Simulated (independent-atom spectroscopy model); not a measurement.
Calculated: refractive index n = 1 − δ + i β from Henke atomic scattering factors, independent atoms; the tables cover 30 eV to 30 keV.

The intended calculation: ErIn₂Sn, density 8.71 g/cm³, photon energy 676.8 eV.

Q: The run returned δ = 1.558e+00 and β = 1.469e+00. What was wrong with the input?

A: The density was typed in kg/m³, 1000 times too large, and δ and β scale with it. The sound input gives δ = 1.558e-03 and β = 1.469e-03. The typed input was:

```yaml
formula: ErIn2Sn
density: 8710   # g/cm3
photon_energy: 676.8   # eV
```
